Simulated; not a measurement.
BP: one structure

The cell below is in an arbitrary setting: basis, origin, orientation and order of atoms are not standard.

```cif
data_B4P4
_chemical_formula_sum 'B4 P4'
_space_group_name_H-M_alt 'P 1'
_space_group_IT_number 1
_cell_length_a 6.25312
_cell_length_b 6.20402
_cell_length_c 3.21427
_cell_angle_alpha 90.000
_cell_angle_beta 59.068
_cell_angle_gamma 90.000
loop_
_space_group_symop_operation_xyz
  'x, y, z'
loop_
_atom_site_label
_atom_site_type_symbol
_atom_site_fract_x
_atom_site_fract_y
_atom_site_fract_z
_atom_site_occupancy
B1 B 0.72287 0.20226 0.44959 1
B2 B 0.22287 0.02787 0.44959 1
B3 B 0.42384 0.70226 0.74862 1
B4 B 0.92384 0.52787 0.74862 1
P1 P 0.43056 0.02715 0.74190 1
P2 P 0.21615 0.70298 0.45630 1
P3 P 0.71615 0.52715 0.45630 1
P4 P 0.93056 0.20298 0.74190 1
```

Question: What is the symmetry of this crystal? Give space group, standard cell and sites.

Answer: Orthorhombic, point group mmm, Pearson symbol oP8; the primitive cell holds 8 atoms. Sites, in one of the equivalent choices of origin:

Space group Pnma (No. 62); a = 6.2040 Å, b = 3.2143 Å, c = 5.3638 Å, α = β = γ = 90.00°

| atom | site | symmetry | x | y | z |
|---|---|---|---|---|---|
| B | 4c | .m. | 0.1628 | 0.2500 | 0.3995 |
| P | 4c | .m. | 0.3379 | 0.2500 | 0.1072 |

The structure was relaxed: PBE+D3(BJ), not spin-polarised. This is a model phase: the elements were set into a structure type, and it need not exist. By spglib and pymatgen, symprec 0.01 Å.
